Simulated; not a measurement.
AlBRu$_{3}$ (cubic perovskite, Pm-3m) under volume change, PBE (plane waves, PAW), scaled uniformly.

```json
[
 {"V (Å³/atom)": "12.096", "E − E(relaxed) (meV/atom)": "90.1", "P (GPa)": "26.28"},
 {"V (Å³/atom)": "12.495", "E − E(relaxed) (meV/atom)": "37.8", "P (GPa)": "16.04"},
 {"V (Å³/atom)": "12.894", "E − E(relaxed) (meV/atom)": "8.9", "P (GPa)": "7.36"},
 {"V (Å³/atom)": "13.293", "E − E(relaxed) (meV/atom)": "0.0", "P (GPa)": "0.01"},
 {"V (Å³/atom)": "13.692", "E − E(relaxed) (meV/atom)": "…", "P (GPa)": "…"},
 {"V (Å³/atom)": "14.090", "E − E(relaxed) (meV/atom)": "30.2", "P (GPa)": "-11.50"},
 {"V (Å³/atom)": "14.489", "E − E(relaxed) (meV/atom)": "…", "P (GPa)": "…"}
]
```

Problem. Fill in the missing entries.

Solution. 
- 13.692, E − E(relaxed) (meV/atom): 8.0
- 13.692, P (GPa): -6.22
- 14.489, E − E(relaxed) (meV/atom): 64.5
- 14.489, P (GPa): -15.96

Problem. What does a third-order Birch–Murnaghan fit give for V₀, B₀ and B′?

Solution. V₀ = 13.29 Å³/atom, B₀ = 225 GPa, B′ = 4.5.

The start of the workflow was typed in or built on a structure type; neither database checked (COD, Materials Project) lists it. Whether it is the stable phase at ambient conditions was not checked. The cell was relaxed with PBE under the symmetry of its start; whether a distortion lowers the energy is not shown. No spin polarisation was allowed.

Potentials: the earlier of the program's two PAW sets.
